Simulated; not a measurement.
Given:

BeMo₂:
```
BeMo2
1.0
    0.00000     3.58429     3.58429
    3.58429     0.00000     3.58429
    3.58429     3.58429     0.00000
Mo Be
4 2
Direct
  0.62500   0.62500   0.62500
  0.12500   0.62500   0.62500
  0.62500   0.12500   0.62500
  0.62500   0.62500   0.12500
  0.25000   0.25000   0.25000
  0.00000   0.00000   0.00000
```

This is the PBEsol-relaxed structure.

### Question
All from PBEsol in a plane-wave PAW code, unless another level is named. Predict the density of states at the Fermi level.

### Answer
0.88 states/eV per atom (mean over ±0.08 eV).

### Question
And the formation energy from the elements (no fitted shifts)?

### Answer
841 meV/atom.

Space group Fd-3m (cubic Laves (MgCu2 type)). A made-up cell: these elements were put on the sites of a structure type; neither database checked (COD, Materials Project) lists it. Whether it is the stable phase at ambient conditions was not checked. The PBEsol relaxation kept the symmetry of its start; phonons show weakly imaginary modes. No spin polarisation was allowed. The references are the lowest solids computed at this level, not always the standard phases. Spin–orbit coupling is left out wherever it is not named.

Potentials: the earlier of the program's two PAW sets. The files were generated under PBE; for other functionals the program regenerates the frozen cores, and for LDA and PBEsol the local potential too.
